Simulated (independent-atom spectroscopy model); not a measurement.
Model calculation of the angle-resolved photoelectron peak ratio of a uniform film on a substrate, with effective attenuation lengths from TPP-2M inelastic mean free paths (nominal band gaps) corrected for elastic scattering by the single-scattering albedo, Dirac-Hartree-Slater cross sections, magic-angle geometry in the dipole approximation. Angles are from the surface normal. Film WO₃ (6.46 g/cm³) on Si (2.33 g/cm³), photon energy 1253.6 eV, peaks O 1s (film) and Si 2s (substrate).

Attenuation lengths: 1.21 nm for the film peak in the film, 1.68 nm for the substrate peak in the film and 2.33 nm in the substrate.

Problem. The model is R = R∞·[1 − exp(−d/(L_f cos θ))]/exp(−d/(L_s cos θ)), with L_f and L_s the lengths of the film and substrate peaks in the film, and R∞ = 1.732 the ratio of the two bulk signals. How thick is the film?

```
emission angle (°)  film/substrate ratio
                 0                 0.618
                10                 0.628
                20                 0.661
                30                 0.722
                40                 0.827
                45                 0.904
                50                  1.01
                55                  1.15
```

Solution. d = 0.40 nm. At normal emission 1 − exp(−d/L_f) = 0.281 and exp(−d/L_s) = 0.788, which gives R ≈ 0.618.
